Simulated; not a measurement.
Simulated powder pattern, Mo Kα, λ = 0.71073 Å (kinematic, ideal powder, no thermal factors, no anomalous dispersion; the 30 strongest lines at most, above 1 %, up to 2θ = 45°):

```csv
2θ (°),d (Å),I/Imax (%)
11.42,3.572,100
13.19,3.093,4.1
18.70,2.187,81
21.97,1.865,54
22.96,1.786,1.2
26.57,1.547,15
29.00,1.419,23
29.77,1.383,1.6
32.69,1.263,31
34.73,1.191,17
37.92,1.094,9.2
39.73,1.046,16
42.61,0.978,12
44.26,0.943,5.6
```

The pattern belongs to a structure relaxed with PBE (plane waves, PAW).

Task: Which compound is it?
(A) HgS, zinc blende
(B) MgTe, zinc blende
(C) As2S3, Pnma (Pearson symbol oP20)
(D) InAs, zinc blende

Result: D, InAs, zinc blende

Task: Give the lattice parameters.

Result: a = 6.186 Å.

Space group F-43m (zinc blende). The PBE relaxation kept the symmetry of its start.

Potentials: the later of the program's two PAW sets.
